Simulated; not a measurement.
Ti$_{5}$Si:
```
Ti5Si
1.0
    2.48935     1.43723     4.40039
   -2.48935     1.43723     4.40039
    0.00000    -2.87445     4.40039
Ti Si
5 1
Direct
  0.15136   0.15136   0.15136
  0.84864   0.84864   0.84864
  0.60485   0.39515   0.00000
  0.00000   0.60485   0.39515
  0.39515   0.00000   0.60485
  0.50000   0.50000   0.50000
```

Relaxed with PBEsol. Special points in fractions of this cell's reciprocal vectors: Γ (0.000, 0.000, 0.000); T (0.500, 0.500, 0.500); H2 (0.762, 0.238, 0.500); H0 (0.500, -0.238, 0.238); L (0.500, 0.000, 0.000); S0 (0.369, -0.369, 0.000); S2 (0.631, 0.000, 0.369); F (0.500, 0.000, 0.500).

Q: List the band energies nearest the Fermi level at these points for the unnamed program at the PBEsol level (PAW).

A: In eV from the Fermi level; about four levels below and three above (degenerate sets whole), none deeper than 8.9 eV; points with the same levels are listed once.

```tsv
k	below	above
Γ	-0.76 -0.07 -0.06 -0.06	1.10 1.10 1.48
T	-0.72 -0.58 -0.58 -0.19	0.26 0.26 0.92
H2	-0.45 -0.45 -0.27 -0.21	0.66 0.75 1.11
L	-1.59 -1.14 -0.78 -0.54	0.38 0.56 0.60
S0	-0.61 -0.45 -0.20 -0.10	0.72 0.83 1.03
F	-0.59 -0.36 -0.11 -0.08	0.65 0.75 1.03
```

Space group R32. The workflow started from a Materials Project entry (that database holds measured and hypothetical structures alike); the Crystallography Open Database copy checked does not list it. Its standing as an ambient phase is unchecked. The cell was relaxed with PBEsol under the symmetry of its start; of distortions, only those at the zone centre were tested. The run is not spin-polarised.

Potentials: the later of the program's two PAW sets.
